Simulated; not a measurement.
Li$_{2}$O:
```xyz
3
Lattice="0.0000 2.3130 2.3130 2.3130 0.0000 2.3130 2.3130 2.3130 0.0000" Properties=species:S:1:pos:R:3 pbc="T T T"
O      0.0000     0.0000     0.0000
Li     1.1565     1.1565     1.1565
Li     3.4695     3.4695     3.4695
```

This is the PBE-relaxed structure.

### Question
All from the unnamed program at the PBE level (PAW), unless another level is named. Give the hole effective mass, band 3 of 3 at the edge.

### Answer
0.92 along [100], 0.63 along [110], 0.58 along [111] (mₑ).

### Question
And the band gap?

### Answer
4.98 eV (indirect).

### Question
Predict the smallest direct gap on the standard path.

### Answer
5.24 eV.

### Question
Predict the formation energy from the elements (no fitted shifts).

### Answer
-177 kJ/mol of atoms.

### Question
And the weight of the valence-edge state by species (Voronoi cells)?

### Answer
O 89 %, Li 11 %.

### Question
Predict the valence-band maximum.

### Answer
at Γ.

Space group Fm-3m (anti-fluorite). Symmetry was held in the PBE relaxation. The references are the lowest solids computed at this level, not always the standard phases (solids in place of the gases).

Potentials: the later of the program's two PAW sets.
